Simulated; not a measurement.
An acoustic mirror alternates quarter-wave layers of high and low impedance; the larger the ratio, the fewer layers.

The yardstick is bcc W. Each row is paired with the reference. Frequency 2 GHz, 3 pairs, polycrystalline averages.

Levels of theory: density: PBE, relaxed cell; longitudinal speed: PBE, elastic tensor, Hill average.

Started from generated or typed cells, with no claim that the phase is known: 6H-InN. Runs started from generated or typed cells of the structure named: bcc W; bcc Nb; CdSiP2. Run without spin polarisation: FeS2. Spin–orbit coupling is left out unless named.

Model: Z = ρ v_l; layer = v_l/4f; ratio = larger Z over smaller Z; isolation ≈ 20 × 3 × log₁₀(ratio), up to a constant set by the substrate.

```csv
crystal,density (g/cm³),v_l (km/s),impedance (MRayl),quarter wave (nm),impedance ratio,isolation (dB)
"bcc W, reference",18.92,5.14,97.25,643,1.000,0
FeS2 (Pnnm),4.90,8.07,39.54,1010,2.460,23
bcc Nb,8.52,4.93,?,?,?,?
6H-InN,6.65,5.37,?,?,?,?
Mg2Sn (Fm-3m),3.51,4.63,?,?,?,?
CdSiP2 (chalcopyrite),3.88,5.72,22.19,715,4.383,39
```

Q: Some entries are withheld; supply them.

A: 
- 6H-InN: Z = 6.65 × 5.37 = 35.71 MRayl; quarter wave: 5.37 km/s/(4 × 2 GHz) = 671 nm; impedance ratio: larger of 35.71/97.25 and its inverse = 2.723; isolation: 20 × 3 × log₁₀(2.723) = 26 dB.
- bcc Nb: Z = 8.52 × 4.93 = 42.00 MRayl; quarter wave: 4.93 km/s/(4 × 2 GHz) = 616 nm; impedance ratio: larger of 42.00/97.25 and its inverse = 2.315; isolation: 20 × 3 × log₁₀(2.315) = 22 dB.
- Mg2Sn: Z = 3.51 × 4.63 = 16.25 MRayl; quarter wave: 4.63 km/s/(4 × 2 GHz) = 579 nm; impedance ratio: larger of 16.25/97.25 and its inverse = 5.985; isolation: 20 × 3 × log₁₀(5.985) = 47 dB.

By impedance ratio (highest first): Mg2Sn (5.985 ± 0.38), CdSiP2 (4.383 ± 0.28), 6H-InN (2.723 ± 0.17), FeS2 (2.460 ± 0.16) ≈ bcc Nb (2.315 ± 0.15). The ± follows from allowances picked for this note (density 4 %, longitudinal speed 5 %), carried to first order and added in quadrature, each row's own inputs moving alone; ≈ joins neighbours closer than their two ± added in quadrature.

Sputtered films are textured or amorphous and softer than these crystals; shear waves need a mirror of their own. Where several phases of a formula are at hand, those over 0.1 eV/atom above the lowest were not drawn (by r²SCAN where it compared them, else by the largest value; a layered or molecular lowest phase counts only with a dispersion term); other phases could lie lower still. Rows are a sample by related chemistry or structure, familiar materials first, kept where one row at least reaches a ratio of 2.5. Limits of the draw: impedance over 8 MRayl; for moduli and speeds, an anisotropy index under 2.5, no layered crystals; no unfamiliar magnets, and cubic perovskites only if shown or known to be stable. As a rule kept out of such tables: 4f compounds, open-shell compounds run without a Hubbard term, cells found unstable in the tests at hand, cells close to a higher symmetry, and runs set to a pressure or over 12 % in volume from the crystal's fullest run.
